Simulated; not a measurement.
Is this Al₂W stable against decomposition?

Computed with DFT PBE, scalar-relativistic, plane waves, PAW. Settings: cutoff 420 eV, Γ-centred meshes spaced at most about 0.3 Å⁻¹, and about 0.25 Å⁻¹ or finer for metals (2π included), Gaussian smearing. No spin polarisation.

Energies over the elements count from the elements' standard structures at the same level, with no fitted energy shifts.

All energies are static (0 K, no zero-point motion). Spin–orbit coupling, which can matter for W, is left out.

The competitors are the elements and 3 reference phases of this chemical system (from databases or known types: Al2W, Al4W, Al5W), relaxed at the same level; other known phases may be missing.

The candidate was reached from: random cell.

```cif
data_structure
_symmetry_space_group_name_H-M 'P 1'
_symmetry_Int_Tables_number 1
_cell_length_a 4.7536
_cell_length_b 4.7536
_cell_length_c 5.3937
_cell_angle_alpha 90.000
_cell_angle_beta 90.000
_cell_angle_gamma 120.000
_cell_volume 105.55
loop_
_atom_site_label
_atom_site_type_symbol
_atom_site_fract_x
_atom_site_fract_y
_atom_site_fract_z
_atom_site_occupancy
Al1 Al 0.00000 0.00000 0.00000 1
Al2 Al 0.33333 0.66667 0.00000 1
Al3 Al 0.66667 0.33333 0.00000 1
Al4 Al 0.00000 0.00000 0.50000 1
W1 W 0.33333 0.66667 0.50000 1
W2 W 0.66667 0.33333 0.50000 1
```

Q: Where does it stand against these competitors?

A: Not stable. Its formation energy is 0.602 eV/atom. The lowest competing mixture at this composition is this:

```
phase       space group             source  share of atoms  ΔE_f (eV/atom)
    W                 -            element          0.2000           0.000
 Al5W  P6_322 (No. 182)  Materials Project          0.8000          -0.154
```

The mixture lies at -0.123 eV/atom, and the candidate lies 0.72 eV/atom above it (0.73 eV/atom from unrounded values). The candidate matches no cell in the subsets of the Crystallography Open Database and the Materials Project at hand. A phase this far over the hull is unlikely to be made. The Crystallography Open Database lists this formula in another space group (No. 181).
